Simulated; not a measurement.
Be2C:
Space group Fm-3m (No. 225); a = 4.321 Å, b = 4.321 Å, c = 4.321 Å, α = 90.00°, β = 90.00°, γ = 90.00°

```csv
atom,site,symmetry,x,y,z
Be,8c,-43m,0.2500,0.2500,0.2500
C,4a,m-3m,0.0000,0.0000,0.0000
```
(The calculation used a cell of 3 atoms; values per cell refer to that cell.)

Relaxed with r²SCAN. 

HSE06 on this cell (PAW) gives a gap of 1.91 eV. What does r²SCAN give?

1.53 eV.

Cost on shared cores: the r²SCAN run (SCF on a 11×11×11 mesh, then bands and DOS) around 8 core-seconds (rough), the HSE06 run (SCF on 8×8×8, then a few points) about 40 core-seconds (a rough figure); the tasks are unlike.

Symmetry was held in the r²SCAN relaxation; phonons on a q-mesh show no instability.

Potentials: the later of the program's two PAW sets.

The program is a plane-wave DFT code.
